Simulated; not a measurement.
## How far is this SnSe5 from the hull?

These are results of DFT PBE, scalar-relativistic, plane waves, PAW, not measurements. All cells share a 420 eV cutoff and Γ-centred k meshes spaced at most about 0.3 Å⁻¹ (about 0.25 or finer for metals, 2π included). No spin polarisation.

The zero of energy is the elements' standard structures at the same level; no fitted shifts are applied. The references include grey tin.

Temperature and zero-point effects are left out. Weakly bound directions are ill-defined at this level, which has no dispersion term (SnSe2 P-3m1). The reference form of Se is held partly by dispersion forces, which this level lacks.

The competitors are the elements and 3 reference phases of this chemical system (from databases or known types: Sn3Se, SnSe, SnSe2), relaxed at the same level; other known phases may be missing.

The candidate was reached from: LaCo5 type (P6/mmm).

```yaml
crystal:
  lattice:
    - [7.21533, 0.00000, 0.00000]
    - [-3.60766, 6.24865, 0.00000]
    - [0.00000, 0.00000, 3.55028]
  atoms:
    - { symbol: Sn, position: [0.00000, 0.00000, 0.00000] }
    - { symbol: Se, position: [0.33333, 0.66667, 0.00000] }
    - { symbol: Se, position: [0.66667, 0.33333, 0.00000] }
    - { symbol: Se, position: [0.50000, 0.00000, 0.50000] }
    - { symbol: Se, position: [0.50000, 0.50000, 0.50000] }
    - { symbol: Se, position: [0.00000, 0.50000, 0.50000] }
```

The lowest competing mixture at this composition:

```csv
phase,space group,source,share of atoms,ΔE_f (eV/atom)
Se,-,element,0.5000,0.000
SnSe2,P-3m1 (No. 164),COD,0.5000,-0.342
```

Task: What are the hull's energy here, the candidate's formation energy and its margin?

Result: The hull lies at -0.171 eV/atom, the weighted sum of the last column. The candidate has 0.389 eV/atom, which is 0.56 eV/atom above it. The candidate matches no cell in the subsets of the Crystallography Open Database and the Materials Project at hand. The margin is far too high for a likely synthesis.
